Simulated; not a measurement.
## PaRe (CsCl-type structure)

The computed numbers are results of PBEsol, scalar-relativistic (collinear spin) in a plane-wave PAW code at 420 eV, Γ-centred 10×10×10 mesh, 0.05 eV Gaussian smearing. The datasets are the program's generated set soft_2.

```
Pa Re
1.0
     3.41684    0.00000    0.00000
     0.00000    3.41684    0.00000
     0.00000    0.00000    3.41684
Pa Re
1 1
Direct
  0.00000 0.00000 0.00000
  0.50000 0.50000 0.50000
```

The structure was built from a prototype; whether the compound forms in it isn't claimed.

Magnetic state: non-magnetic, site spin moments none.

The cell is relaxed to zero pressure at this level.

Path: Γ–X–M–Γ–R–X | R–M, with Γ = (0.000, 0.000, 0.000), X = (0.000, 0.500, 0.000), M = (0.500, 0.500, 0.000), R = (0.500, 0.500, 0.500) in reciprocal vectors of the calculation's cell.

Is it a metal or an insulator, and if it has a gap, where are the band edges on this path?

A metal: bands cross the Fermi level.

Bands as a text map, energy in eV from the Fermi level (dashes), each leg drawn with the same width, + spin up, o spin down, # both:
```
  3.71 |  ####  ## #    ## #    #                    
  3.43 | #    ### # #       # ##         # #         
  3.14 |###   ####      # ####   #       ###     #   
  2.86 |   ### ##         #    #        # ##         
  2.57 |    ########     #      #      #####         
  2.29 |   #      ###  ### #      #    ###      #    
  2.00 |  #  #############    # #### ## ####   ######
  1.71 |## ## ###   ## # ## ## #  #############  #   
  1.43 |### ##   ##  ##  ######  ## # ###   #########
  1.14 | ###       ######   # ###  #####    #########
  0.86 |## #       # # #   ########   ##          #  
  0.57 |  # #       #   ####           #        ##   
  0.29 |   #       # ##            #    #      ## ###
  0.00 |----###--#####-#--#----------#---#----##-----
 -0.29 |       ## #    #          ######  #####      
 -0.57 |     #   #                  ### # # ###      
 -0.86 |####  # #   #   # ###### # #   # #           
 -1.14 |   ######       # ##  #         ####         
 -1.43 |         # #     # #   ## #            #     
 -1.71 |          #      ##                          
 -2.00 |      ##  ##    #                  #    #    
 -2.29 |     #  ## ##    #      #  ###    # ###      
 -2.57 |            #####        ##   #        ######
 -2.86 |    #  ##         #      #   # #   #  #  #   
 -3.14 |         #              #  #    ###          
 -3.43 |      # # #              #       ##          
 -3.71 |   #  ## # #    ##     #  #   #    #   #  #  
 -4.00 |     #      ####  ##    #      ##          ##
        Γ      X      M      Γ      R      XR       M
```

Scalar-relativistic only: spin–orbit splittings of the heavy atoms' levels are missing. The starting moments died out; a magnetic state reached from other starts isn't excluded.

The run behind this (2 atoms in its input, 2 SCF iterations) took 9.3 s of wall time on 4 threads (processor not recorded). The program was a development build.
